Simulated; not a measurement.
Formation energies at 0 K from the unnamed program at the r²SCAN level (PAW), against the elements in the same set-up, with no fitted corrections:

| phase | ΔH_f (eV/atom) |
|---|---|
| GePd, Pnma (Ge on 4c, Pd on 4c) | -0.423 |
| GePd5, C2/m (Pearson symbol mS24) | -0.320 |
| GePd2, P-62m (Ge on 2c, Ge on 1b, Pd on 3g, Pd on 3f) | -0.530 |

Q: Is GePd2, P-62m (Ge on 2c, Ge on 1b, Pd on 3g, Pd on 3f) stable against these phases and the elements?

A: The lowest competing mixture is 0.50 GePd5 + 0.50 GePd (fractions of atoms) at -0.371 eV/atom, so it lies 158 meV/atom below it and is stable within this set. The full set behind this holds at least three quarters of the ordered compounds of these elements in the selection from the Crystallography Open Database that was checked; others could change the result.

Standing as an ambient phase not checked: GePd2, P-62m (Ge on 2c, Ge on 1b, Pd on 3g, Pd on 3f); GePd, Pnma (Ge on 4c, Pd on 4c); GePd5, C2/m (Pearson symbol mS24). All cells were relaxed under the symmetry of their starts (and spin orders); stability against distortions was not tested throughout. Rows with no word on spin ran without spin polarisation. Scalar-relativistic: spin–orbit coupling is off unless named, which matters more the heavier the elements.

Potentials: the later of the program's two PAW sets.

Formation energies count from the lowest solids of the elements computed at the same level, not from gases.
